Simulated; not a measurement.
# NbP, first-principles data

NbP (CsCl type, Pm-3m), a = b = c = 3.107 Å, α = β = γ = 90.00°.

Space group Pm-3m (No. 221), CsCl type; conventional cell a = b = c = 3.1074 Å, α = β = γ = 90.00°.

Method: DFT-r²SCAN with PAW potentials. Structure relaxed to zero pressure with the same functional. Other levels are named where they apply.

### Cell and energy

* **Volume per atom**: 15.00 Å³
* **Density**: 6.86 g/cm³
* **Formation energy from the elements (no fitted shifts)**: -0.68 eV/atom

### Electronic structure

- Electronic character: metallic (no gap)
- Density of states at the Fermi level: 0.49 states/eV per atom (mean over ±0.08 eV)

### Mechanics

* **Bulk modulus (Birch–Murnaghan fit)**: 195 GPa
* **Pressure derivative B′**: 4.2
* **Elastic constants (relaxed ions, GPa)**: C11 = 382, C12 = 104, C44 = 123
* **Mechanical stability**: stable (all eigenvalues of C positive)
* **Hill bulk and shear moduli**: 196 and 129 GPa
* **Young's modulus**: 318 GPa
* **Poisson's ratio**: 0.23
* **Debye temperature from the elastic constants**: 580 K

The cell is a constructed one: a structure type filled with these elements; neither database checked (COD, Materials Project) lists it. COD files the formula under space group No. 141, so this cell is another polymorph or a model. Whether it is the stable phase at ambient conditions was not checked. The cell was relaxed with r²SCAN under the symmetry of its start; whether a distortion lowers the energy is not shown. No spin polarisation was allowed. As this level gives no gap, shear constants depend on the k-mesh and smearing (Fermi–Dirac, 0.1 eV here). The references are the lowest solids computed at this level, not always the standard phases. Spin–orbit coupling is left out wherever it is not named.

Potentials: the later of the program's two PAW sets.
